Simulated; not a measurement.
In₂SbAs:
```xyz
4
Lattice="2.2400 1.2933 7.3245 -2.2400 1.2933 7.3245 0.0000 -2.5865 7.3245" Properties=species:S:1:pos:R:3 pbc="T T T"
In     0.0000     0.0000     0.1074
In     0.0000     0.0000    10.8851
Sb     0.0000     0.0000    13.7211
As     0.0000     0.0000     2.7537
```

Relaxed with r²SCAN. Special points in fractions of this cell's reciprocal vectors: Γ (0.000, 0.000, 0.000); T (0.500, 0.500, 0.500); H2 (0.813, 0.187, 0.500); H0 (0.500, -0.187, 0.187); L (0.500, 0.000, 0.000); S0 (0.344, -0.344, 0.000); S2 (0.656, 0.000, 0.344); F (0.500, 0.000, 0.500).

**Question.** List the band energies nearest the Fermi level at these points for DFT-r²SCAN with PAW potentials.

**Answer.** In eV from the Fermi level; about four levels below and three above (degenerate sets whole), none deeper than 8.9 eV; points with the same levels are listed once.

| k | below | above |
|---|---|---|
| Γ | -0.58 -0.25 -0.01 -0.01 | 1.23 3.51 3.51 |
| T | -1.20 -1.20 -0.32 -0.32 | 0.48 1.78 4.17 4.17 |
| H2 | -3.40 -3.09 -2.11 -1.86 | 2.22 2.34 4.08 |
| L | -2.92 -2.79 -2.23 -1.58 | 1.77 2.36 3.83 |
| S0 | -3.48 -3.06 -2.18 -1.86 | 2.05 2.91 3.84 |
| F | -2.53 -2.48 -1.18 -1.09 | 0.70 1.58 1.72 |

Space group R3m. The first step of the workflow began from a Materials Project structure, measured or hypothetical; the Crystallography Open Database copy checked does not list it. Its standing as an ambient phase is unchecked. The r²SCAN relaxation kept the symmetry of its start; whether a distortion lowers the energy is not shown. The Fermi level of a semimetal is unsure by some 0.05 eV on such meshes. Spin–orbit coupling is left out wherever it is not named.

Potentials: the later of the program's two PAW sets.
